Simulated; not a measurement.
# Trial inputs on MgPb2N2

The reference input for the program (plane-wave DFT with PAW):

```yaml
crystal:
  lattice:
    - [3.391744212, 0.0, 0.0]
    - [-1.695872106, 2.9373366507, 0.0]
    - [0.0, 0.0, 9.2349600287]
  atoms:
    - { symbol: Mg, position: [0.0, 0.0, 0.0] }
    - { symbol: Pb, position: [0.66666667, 0.33333333, 0.28655] }
    - { symbol: Pb, position: [0.33333333, 0.66666667, 0.71345] }
    - { symbol: "N", position: [0.66666667, 0.33333333, 0.861821] }
    - { symbol: "N", position: [0.33333333, 0.66666667, 0.138179] }
basis:
  ecutwfc: 420
kpoints:
  mp_grid: { grid: [6, 6, 2] }
hamiltonian:
  xc: pbe
scf:
  occupations: { method: gaussian, width: 0.1 }
output:
  forces: true
  stress: true
  eigenvalues: true
```

Command:

```bash
dft run input.yaml --threads 1 --pin off --max-ram 1331MiB --backend cpu --events-out ev --progress --plain --runs-dir out
```

The run converges in 7 SCF iterations on 14 irreducible k-points: pressure -0.12 GPa, largest force 0.054 eV/Å, gap on the sampled k-points 0.63 eV.

These settings were drawn at random to show what each does; none of the numbers is a converged property of the crystal. Each trial's input is given as a difference from the reference's; energies are extrapolated to zero smearing where there is one, and pressure is positive in compression. Charged cells sit in a uniform background, and their pressures hang on that convention.

Trial 1:

```diff
 hamiltonian:
-  xc: pbe
+  xc: blyp
+magnetization:
+  spin_polarized: true
+  initial_magnetization: 4.0
```

The run converges in 15 SCF iterations on 14 irreducible k-points: pressure 3.54 GPa, largest force 0.183 eV/Å, gap on the sampled k-points 0.76 eV, cell moment 0.00 μB. It warns that the starting moments were lost. Forces of BLYP on these PAW sets can be off by 10 %.

Trial 2:

```diff
 crystal:
   lattice:
-    - [3.391744212, 0.0, 0.0]
-    - [-1.695872106, 2.9373366507, 0.0]
-    - [0.0, 0.0, 9.2349600287]
+    - [3.2891830129, 0.0, 0.0]
+    - [-1.6445915064, 2.8485160468, 0.0]
+    - [0.0, 0.0, 8.9557088484]
+  symmetry: { time_reversal: false }
+total_charge: 0.5
 kpoints:
-  mp_grid: { grid: [6, 6, 2] }
+  mp_grid: { grid: [3, 3, 1] }
 scf:
-  occupations: { method: gaussian, width: 0.1 }
+  occupations: { method: fixed }
+  max_iter: 2
 output:
-  forces: true
-  stress: true
+  forces: false
+  stress: false
```

The program refuses the input:

```text
Error: inconsistent input (crystal.symmetry.time_reversal, crystal.symmetry.detect): time_reversal: false is refused where crystal.symmetry.detect is not typed false — with detection left on, false cannot take time reversal from the run: detection, or the section that takes its place, decides whether it is kept …
```

Next try, with these keys changed back:

```diff
 crystal:
   lattice:
-    - [3.2891830129, 0.0, 0.0]
-    - [-1.6445915064, 2.8485160468, 0.0]
-    - [0.0, 0.0, 8.9557088484]
+    - [3.391744212, 0.0, 0.0]
+    - [-1.695872106, 2.9373366507, 0.0]
+    - [0.0, 0.0, 9.2349600287]
```

The message stays the same; the change is kept.

Next try, with these keys changed back:

```diff
 crystal:
-  symmetry: { time_reversal: false }
```

The program refuses the input:

```text
Error: inconsistent input (total_charge, scf.occupations.method): 0.5 gives a fractional electron count (47.500) which fixed/explicit occupations and the σ = 0 step fill (a smearing width below the step floor) cannot realise — use a smearing method with a finite width, such as fermi_dirac, or give a charge that leaves a whole count
```

Next try, with these keys changed back:

```diff
 scf:
-  occupations: { method: fixed }
+  occupations: { method: gaussian, width: 0.1 }
```

The run stops unconverged after 2 SCF iterations:

```text
Error: did not converge after 2 iterations: dr2 = 6.82e-1 (threshold 1.00e-7), under the density mixer `msr1`, which `scf.mixing.algorithm: auto` chose by the deck's other keys (type `scf.mixing.algorithm: msr1` to keep it); raise `scf.max_iter`, which need not help a stalled SCF …
```

Next try, with these keys changed back:

```diff
 scf:
-  max_iter: 2
+  max_iter: 78
```

The run converges in 8 SCF iterations on 3 irreducible k-points: no gap.

Trial 3:

```diff
+total_charge: 1
 hamiltonian:
-  xc: pbe
+  xc: rpbe
 scf:
-  occupations: { method: gaussian, width: 0.1 }
+  occupations: { method: tetrahedron_uncorrected }
```

The run converges in 11 SCF iterations on 14 irreducible k-points: pressure 7.21 GPa (with the neutralising background of the charged cell), largest force 0.144 eV/Å, no gap. It warns that the printed bands weren't solved further after the SCF. Forces of RPBE on these PAW sets can be off by 10 %.

Trial 4:

```diff
 basis:
-  ecutwfc: 420
+  ecutwfc: "15 Ry"
 scf:
+  n_extra_bands: 1
+  mixing: { algorithm: anderson, beta: 0.045, preconditioner: ldos }
+  initial_density: { chi_scale: 0, normalization: atom }
+  max_iter: 20
```

The run converges in 15 SCF iterations on 14 irreducible k-points: energy 3.27 eV per atom above the reference, pressure -3.38 GPa (unreliable at so low a cutoff), largest force 0.668 eV/Å (unreliable too), gap on the sampled k-points 0.26 eV. It warns that the cutoff lies under the recommended one, 420 eV for these potentials.

Trial 5:

```diff
 crystal:
+  symmetry: { detect: false }
 basis:
-  ecutwfc: 420
+  ecutwfc: 580
 kpoints:
-  mp_grid: { grid: [6, 6, 2] }
+  mp_grid: { grid: [3, 1, 2] }
 scf:
-  occupations: { method: gaussian, width: 0.1 }
+  occupations: { method: fixed }
+  n_extra_bands: 20
+  max_iter: 30
+  convergence: { dr2_threshold: "1e-8 eV" }
```

The run converges in 11 SCF iterations on 4 irreducible k-points: energy 547 meV per atom above the reference, pressure -2.45 GPa, largest force 1.242 eV/Å, gap on the sampled k-points 0.29 eV. It warns that the SCF threshold is loose for the stress.

Trial 6:

```diff
 crystal:
   atoms:
-    - { symbol: "N", position: [0.66666667, 0.33333333, 0.861821] }
+    - { symbol: "N", position: [0.6666666667, 0.3333333333, 0.861821], spin: -0.1 }
 basis:
-  ecutwfc: 420
+  ecutwfc: 580
+  xc_grid: 3
 kpoints:
-  mp_grid: { grid: [6, 6, 2] }
+  mp_grid: { grid: [3, 3, 1] }
 hamiltonian:
+  hubbard: { sites: [{ species: "N", l: p, u_eff: 2.6 }] }
+  pseudopotentials: { kind: nc }
 scf:
-  occupations: { method: gaussian, width: 0.1 }
+  occupations: { method: fermi_dirac }
+  lower_state_search: "off"
+  max_iter: 100
 output:
+  populations: true
+magnetization:
+  spin_polarized: true
```

The run converges in 17 SCF iterations on 3 irreducible k-points: pressure 0.36 GPa (unreliable at so low a cutoff), largest force 0.157 eV/Å (unreliable too), cell moment 0.00 μB. It warns that the cutoff lies under the recommended one, 1240 eV for these potentials; that the starting moments were lost. Under a U the state reached may not be the lowest.

Trial 7:

```diff
 hamiltonian:
-  xc: pbe
+  xc: blyp
 scf:
+  mixing: { algorithm: anderson, ndim: 1, beta: 0.01, preconditioner: none }
+  lower_state_search: "on"
+  max_iter: 55
```

The program refuses the input:

```text
Error: YAML parse error: error: line 21 column 3: unknown variant `on`, expected one of off, light, standard, full
```

Next try, with these keys changed back:

```diff
 scf:
-  lower_state_search: "on"
```

The run stops unconverged after 55 SCF iterations:

```text
Error: did not converge after 55 iterations: dr2 = 8.26e-3 (threshold 1.00e-7), under the density mixer `anderson`; raise `scf.max_iter`, which need not help a stalled SCF, or adjust the mixing (`scf.mixing`) or, under a smearing, its width (`scf.occupations.width`, in either direction: another width is another result) …
```

Next try, with these keys changed back:

```diff
 scf:
-  mixing: { algorithm: anderson, ndim: 1, beta: 0.01, preconditioner: none }
```

The run converges in 7 SCF iterations on 14 irreducible k-points: pressure 3.54 GPa, largest force 0.183 eV/Å, gap on the sampled k-points 0.76 eV.

Trial 8:

```diff
 crystal:
+  symmetry: { detect: true }
+total_charge: 0.5
 basis:
-  ecutwfc: 420
+  ecutwfc: 280
 kpoints:
-  mp_grid: { grid: [6, 6, 2] }
+  mp_grid: { grid: [3, 3, 1] }
 scf:
+  convergence: { dr2_threshold: "1e-9 eV" }
 output:
+  polarization: {}
```

The program refuses the input:

```text
  1. output.polarization with scf.occupations: <smearing|tetrahedron|explicit> — the Berry phase is that of a manifold of filled bands, the same in number at every k-point — a smearing, tetrahedron or explicit fill defines no such manifold; use …
  2. output.polarization with total_charge ≠ 0 — the dipole of a cell with a net charge moves with the choice of origin, so its polarisation is not defined as reported here; request it on a neutral cell
```

Next try, with these keys changed back:

```diff
 output:
-  polarization: {}
```

The run converges in 9 SCF iterations on 3 irreducible k-points: pressure 3.84 GPa (with the neutralising background of the charged cell), largest force 0.367 eV/Å, no gap. It warns that the cutoff lies under the recommended one, 420 eV for these potentials; that the SCF threshold is loose for the stress.

Trial 9 (one atom moved):

```diff
 crystal:
   atoms:
-    - { symbol: Pb, position: [0.66666667, 0.33333333, 0.28655] }
+    - { symbol: Pb, position: [0.6751777783, 0.3503555565, 0.28655] }
```

The run converges in 7 SCF iterations on 26 irreducible k-points: energy 0.83 meV per atom above the reference, pressure -0.10 GPa, largest force 0.166 eV/Å, gap on the sampled k-points 0.63 eV.

Trial 10 (strained):

```diff
 crystal:
   lattice:
-    - [3.391744212, 0.0, 0.0]
-    - [-1.695872106, 2.9373366507, 0.0]
-    - [0.0, 0.0, 9.2349600287]
+    - [3.51977206, -0.0677336135, 0.0666499784]
+    - [-1.8185450599, 2.973765169, -0.043549869]
+    - [0.1814729673, -0.0321469301, 8.9660810213]
+  symmetry: { tolerance: 0.01 }
 kpoints:
-  mp_grid: { grid: [6, 6, 2] }
+  mp_grid: { kspacing: 0.76 }
 scf:
-  occupations: { method: gaussian, width: 0.1 }
+  occupations: { method: fermi_dirac, width: "100 K" }
```

The run converges in 8 SCF iterations on 5 irreducible k-points: energy 124 meV per atom above the reference, pressure -0.12 GPa, largest force 0.306 eV/Å, gap on the sampled k-points 0.11 eV.

Trial 11:

```diff
 basis:
-  ecutwfc: 420
+  ecutwfc: 500
 hamiltonian:
-  xc: pbe
+  xc: r2scan
 scf:
+  convergence: { dr2_threshold: "1e-3 eV" }
```

The run converges in 6 SCF iterations on 14 irreducible k-points: pressure -2.82 GPa, largest force 0.389 eV/Å, gap on the sampled k-points 0.93 eV. It warns that the SCF threshold is loose for the forces; that the SCF threshold is loose for the stress.

Trial 12:

```diff
 basis:
-  ecutwfc: 420
+  ecutwfc: "15 Ha"
 kpoints:
-  mp_grid: { grid: [6, 6, 2] }
+  mp_grid: { grid: [3, 3, 1] }
 scf:
-  occupations: { method: gaussian, width: 0.1 }
+  occupations: { method: fixed }
+  algorithm: direct_min
+  max_iter: 67
 output:
+  dos: { method: smearing }
```

The run converges in 6 SCF iterations on 3 irreducible k-points: energy 115 meV per atom above the reference, pressure 0.27 GPa, largest force 0.113 eV/Å, gap on the sampled k-points 0.55 eV. It warns that the cutoff lies under the recommended one, 420 eV for these potentials.